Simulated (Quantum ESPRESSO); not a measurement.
```
LaFO
1.0
    4.08959     0.00000     0.00000
    0.00000     4.08959     0.00000
    0.00000     0.00000     5.75578
La O F
2 2 2
Direct
  0.50000   0.00000   0.71591
  0.00000   0.50000   0.28409
  0.00000   0.00000   0.50000
  0.50000   0.50000   0.50000
  0.50000   0.50000   0.00000
  0.00000   0.00000   0.00000
```
The cell was made here from a computed Materials Project entry: strained by -1 % along the unique axis and by +0.5 % across it, atoms relaxed (PBE without dispersion, pw.x of a modified build of Quantum ESPRESSO, symmetry kept). The parent is LaOF in P4/nmm; whether this form has been observed was not checked. Stability against distortions was not tested. The run has no spin polarisation.

A lattice sum over point charges, one formal value an element (La +3, O -2, F -1), with no Sternheimer factor, costs far less than a self-consistent run. Taken along the main axis of each site's self-consistent tensor, it gives:

```tsv
site	V along that axis, point charges (a.u.)
La (atoms 1, 2)	0.010
F (atoms 5, 6)	-0.009
```

**Question.** How do the values of a PBE PAW density (pw.x of Quantum ESPRESSO, JTH datasets) with the all-electron reconstruction of Petrilli and co-workers compare?

**Answer.** 
```json
[
 {"site": "La", "Vzz, PAW (a.u.)": "0.514", "PAW over point charges": "54"},
 {"site": "F", "Vzz, PAW (a.u.)": "-0.022", "PAW over point charges": "2.5"}
]
```
  Cores are frozen. Against all-electron runs on small test molecules, this scheme's |Vzz| missed by −6 to +4 % (−29 % in KF) on F. La had no test against all-electron runs. Spin–orbit coupling is left out, a limit on La.
